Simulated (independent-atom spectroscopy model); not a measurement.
Simulated: angle-resolved photoelectron peak ratio of a uniform film on a substrate, with effective attenuation lengths from TPP-2M inelastic mean free paths (nominal band gaps) corrected for elastic scattering by the single-scattering albedo, Dirac-Hartree-Slater cross sections, magic-angle geometry in the dipole approximation. Angles are from the surface normal. Film Be (1.63 g/cm³) on GaN (6.15 g/cm³), photon energy 1486.7 eV, peaks Be 1s (film) and Ga 2p3/2 (substrate).

Attenuation lengths: 3.13 nm for the film peak in the film, 1.08 nm for the substrate peak in the film and 0.707 nm in the substrate.

Problem. The model is R = R∞·[1 − exp(−d/(L_f cos θ))]/exp(−d/(L_s cos θ)), with L_f and L_s the lengths of the film and substrate peaks in the film, and R∞ = 0.09916 the ratio of the two bulk signals. How thick is the film?

```csv
emission angle (°),film/substrate ratio
0,0.0265
10,0.0271
20,0.0290
30,0.0327
40,0.0394
45,0.0447
50,0.0522
55,0.0634
```

Solution. d = 0.55 nm. At normal emission 1 − exp(−d/L_f) = 0.161 and exp(−d/L_s) = 0.602, which gives R ≈ 0.0265.
